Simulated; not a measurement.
Input:

Input:
```yaml
crystal:
  lattice:
    - [0.0, 2.374168615, 2.374168615]
    - [2.374168615, 0.0, 2.374168615]
    - [2.374168615, 2.374168615, 0.0]
  atoms:
    - { symbol: Hf, position: [0.5, 0.5, 0.5] }
    - { symbol: B, position: [0.0, 0.0, 0.0] }
kpoints:
  mp_grid: { grid: [15, 15, 15] }
  band_path:
    path:
      - [[0.0, 0.0, 0.0], [0.5, 0.0, 0.5], [0.625, 0.25, 0.625]]  # Γ-X-U
      - [[0.375, 0.375, 0.75], [0.0, 0.0, 0.0], [0.5, 0.5, 0.5], [0.5, 0.25, 0.75], [0.5, 0.0, 0.5]]  # K-Γ-L-W-X
    npoints: 18
basis: { xc_grid: 2 }
hamiltonian:
  xc: lda
  pseudopotentials: { kind: paw }
scf:
  n_extra_bands: 8
  convergence: { dr2_threshold: 0.0000000001 }
  occupations: { method: gaussian, width: 0.05 }
checkpoint: { write: metal.run }
output:
  forces: true
  stress: true
  eigenvalues: true
  cutoff_correction: 700 eV
  dos:
    e_range: [-15.0, 12.0]
    de: 0.05
    nscf_kmesh: { grid: [23, 23, 23] }
    projected: { site_lists: { cell: [B, Hf] } }
```

Output (shortened):

```
Pseudopotential: Hf, paw, valence charge 26
Pseudopotential: B, paw, valence charge 3
Functional definition: SPW92
Crystal: 2 atoms, lattice volume = 26.765 Å³
Basis set: ecut = 420 eV, 531 PW (Γ), exchange–correlation on 48×48×48 points (8 copies of the dense FFT grid, shifted against one another)
Bands: 23, of which v1, the nominal top of the filled ones, is band 15 counted from 1 (14 counted from 0)
Symmetry: 48 space group operations
Space group: Fm-3m (ITA 225), of the structure as read, at distance tolerance 3.0e-5 Å
k-points: 120 of 3375
SCF iter   1: F=—  HF=-15627.484383 eV  |F-HF|=—  |Δ(HF+E_count)|=         —  Δρ=5.07e-3  dr2=7.60e-3  ethr=1.77e-3  ⟨swp⟩=4.9  Hψ=11174  notcnv=0  defer=79
preconditioner: auto → Kerker (q_TF=auto, 2.765 Å⁻¹)
SCF iter   2: F=—  HF=-15627.482593 eV  |F-HF|=—  |Δ(HF+E_count)|=   1.79e-3  Δρ=2.95e-3  dr2=2.04e-3  ethr=2.62e-5  ⟨swp⟩=2.3  Hψ=4617  notcnv=0  defer=217
SCF iter   3: F=—  HF=-15627.482270 eV  |F-HF|=—  |Δ(HF+E_count)|=   3.22e-4  Δρ=1.15e-3  dr2=3.41e-4  ethr=7.04e-6  ⟨swp⟩=2.0  Hψ=3616  notcnv=0  defer=217
SCF iter   4: F=—  HF=-15627.482070 eV  |F-HF|=—  |Δ(HF+E_count)|=   2.00e-4  Δρ=3.23e-4  dr2=1.31e-5  ethr=1.17e-6  ⟨swp⟩=2.0  Hψ=3634  notcnv=0  defer=217
SCF iter   5: F=—  HF=-15627.482072 eV  |F-HF|=—  |Δ(HF+E_count)|=   1.33e-6  Δρ=8.17e-5  dr2=1.18e-6  ethr=4.51e-8  ⟨swp⟩=2.0  Hψ=4103  notcnv=0  defer=217
SCF iter   6: F=—  HF=-15627.482072 eV  |F-HF|=—  |Δ(HF+E_count)|=   9.30e-8  Δρ=1.30e-5  dr2=3.91e-8  ethr=4.07e-9  ⟨swp⟩=2.1  Hψ=4160  notcnv=0  defer=217
SCF iter   7: F=—  HF=-15627.482072 eV  |F-HF|=—  |Δ(HF+E_count)|=   1.42e-9  Δρ=3.75e-6  dr2=2.56e-9  ethr=1.35e-10  ⟨swp⟩=2.0  Hψ=4115  notcnv=0  defer=217
SCF iter   8: F=—  HF=-15627.482072 eV  |F-HF|=—  |Δ(HF+E_count)|=  9.31e-10  Δρ=1.85e-6  dr2=5.01e-10  ethr=8.84e-12  ⟨swp⟩=2.0  Hψ=4085  notcnv=0  defer=217
SCF iter   9: F=-15627.482072 eV  HF=-15627.482072 eV  |F-HF|=3.64e-11  |Δ(HF+E_count)|=  3.82e-10  Δρ=1.55e-7  dr2=4.66e-12  ethr=1.00e-12  ⟨swp⟩=8.4  Hψ=12029  notcnv=0
SCF 1 converged in 9 iterations: F = -15627.482072 eV  dr2 = 4.66e-12
NSCF: frozen V_eff on 110 k-points
NSCF: frozen V_eff on 364 k-points
SCF converged after 9 iterations
Free energy (F): -15627.482072 eV
Harris-Foulkes:  -15627.482072 eV  (|F-HF|=3.64e-11)
Internal energy: -15627.480983 eV  (E = F + TS)
E sigma→0 (E₀):  -15627.481527 eV
Entropy (-TS):   -0.001089 eV (-0.544 meV/atom)
Estimated correction to a cutoff of 700 eV: -0.002475 eV
Fermi energy:    17.707697 eV
--- Per-component energies (eV) ---
  E_band       = 55.684709
  E_kinetic    = 473.262200
  E_local      = -5247.656918  (includes V_loc(G=0)·N_el)
  E_nonlocal   = -1218.730988
  E_hartree    = 2472.384562
  E_xc         = -330.224683
  E_vxc        = -305.559524  (∫ρ·V_xc dr)
  E_paw        = -6759.168180  (= ΣΔE_a)
  E_vpaw       = 1409.600864  (= ΣTr[D̂ρ^β])
  E_aug_tail   = -0.000004  (compensation charges beyond the density's cutoff)
  E_ewald      = -5019.850050
  E_core_change = 2.503077  (= ΣΔE_core)
  E_smearing   = -0.001089  (= −TS)
  E_closure    = 0.000000  (closes the sum)
  Σ components = -15627.482072   (vs F -15627.482072, Δ=0.00e0)
  [band-id]    e_kinetic+e_local+e_nonlocal+2·e_hartree+e_vxc+e_vpaw+e_augmentation_tail = 55.684755   (vs E_band 55.684709, Δ=4.65e-5)
--- Forces (eV/Å), atoms counted from 1 ---
  atom   1  Hf     0.00000000     0.00000000     0.00000000
  atom   2  B      0.00000000     0.00000000     0.00000000
  max |Σ_I F_I| component: 0.0 eV/Å
--- Stress (GPa, compression-positive) ---
       -0.000284       0.000000       0.000000
        0.000000      -0.000284       0.000000
        0.000000       0.000000      -0.000284
  P = ⅓ Tr σ = -0.0003 GPa (-0.003 kbar)
--- Band table (eV; the first three rows and the last of 120) ---
  k-point 0: bands = ["-42.5624", "-11.0818", "-11.0818", "-11.0818", "7.3883", "7.3983", "7.3983", "7.3983", "7.4626", "7.4626", "7.4626", "8.4909", "19.6976", "19.6976", "19.6976", "21.4767", "21.4767", "21.4767", "21.5105", "21.5105", "29.1484", "29.5088", "41.6088"]
  k-point 1: bands = ["-42.5611", "-11.1064", "-11.0844", "-11.0844", "7.3897", "7.3974", "7.4003", "7.4003", "7.4605", "7.4605", "7.4627", "8.6079", "19.2900", "19.6268", "19.6268", "20.5467", "20.5467", "21.6854", "22.7424", "22.7424", "29.4386", "29.6576", "39.8971"]
  k-point 2: bands = ["-42.5574", "-11.1752", "-11.0918", "-11.0918", "7.3921", "7.3968", "7.4061", "7.4061", "7.4547", "7.4547", "7.4630", "8.9495", "18.4371", "19.0151", "19.0151", "20.4582", "20.4582", "22.0094", "24.1247", "24.1247", "30.0286", "30.2414", "37.7831"]
  k-point 119: bands = ["-42.5220", "-11.4396", "-11.4168", "-11.2714", "7.4138", "7.4189", "7.4216", "7.4293", "7.4360", "7.4412", "7.4423", "12.2718", "16.0073", "16.3707", "16.7721", "22.3774", "22.9848", "24.7633", "24.9775", "27.7500", "32.6893", "32.7652", "33.0457"]
```

Cost: around 17 core-seconds (rough) on shared cores.

The workflow started from an entry of the Crystallography Open Database (COD). Its standing as an ambient phase is unchecked. The LDA relaxation kept the symmetry of its start; of distortions, only those at the zone centre were tested. No spin polarisation was allowed. Scalar-relativistic: spin–orbit coupling is off unless named, which matters more the heavier the elements.

Potentials: the later of the program's two PAW sets.

The program is a plane-wave DFT code.
